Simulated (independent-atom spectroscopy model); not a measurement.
## X-ray reflectivity of Si / Cu / GaN

Calculated: specular X-ray reflectivity by Parratt recursion with Névot-Croce roughness and Henke factors; no beam divergence or background; θ is the grazing angle of incidence, not 2θ. Photon energy 17479.3 eV; layers from the top.

```
layer  density (g/cm³)  thickness (nm)  roughness of its top (nm)
   Si             2.02            45.8                        0.8
   Cu             8.22            13.5                       0.56
  GaN             6.15       substrate                       0.79
```

| θ (°) | log₁₀ R |
| --- | --- |
| 0.06 | 0.00 |
| 0.07 | 0.00 |
| 0.08 | -0.01 |
| 0.09 | -0.01 |
| 0.1 | -0.08 |
| 0.11 | -0.04 |
| 0.12 | -0.08 |
| 0.13 | -0.07 |
| 0.14 | -0.06 |
| 0.15 | -0.10 |
| 0.16 | -0.12 |
| 0.17 | -0.15 |
| 0.18 | -0.29 |
| 0.19 | -0.45 |
| 0.2 | -0.56 |
| 0.21 | -0.92 |
| 0.22 | -1.49 |
| 0.23 | -1.68 |
| 0.24 | -1.69 |
| 0.25 | -1.73 |
| 0.26 | -1.95 |
| 0.27 | -1.87 |
| 0.28 | -1.65 |
| 0.29 | -1.76 |
| 0.3 | -2.11 |
| 0.31 | -2.16 |
| 0.32 | -2.11 |
| 0.33 | -2.36 |
| 0.34 | -2.92 |
| 0.35 | -3.15 |
| 0.36 | -2.79 |
| 0.37 | -2.62 |
| 0.38 | -2.74 |
| 0.39 | -2.96 |
| 0.4 | -2.74 |
| 0.41 | -2.59 |
| 0.42 | -2.74 |
| 0.43 | -3.05 |
| 0.44 | -3.01 |
| 0.45 | -2.94 |
| 0.46 | -3.16 |
| 0.47 | -3.64 |
| 0.48 | -3.77 |
| 0.49 | -3.50 |
| 0.5 | -3.41 |
| 0.51 | -3.55 |
| 0.52 | -3.74 |
| 0.53 | -3.53 |
| 0.54 | -3.35 |
| 0.55 | -3.44 |
| 0.56 | -3.69 |
| 0.57 | -3.68 |
| 0.58 | -3.59 |
| 0.59 | -3.72 |
| 0.6 | -4.07 |
| 0.61 | -4.24 |
| 0.62 | -4.09 |
| 0.63 | -4.07 |
| 0.64 | -4.23 |
| 0.65 | -4.43 |

The reflectivity stays below one half from 0.19° on. Away from its ends the grid shows 10 minima deeper than 0.02 in log₁₀ R, and log₁₀ R is -4.4 at 0.65°. Above the critical angle this step would barely resolve the fastest fringes.
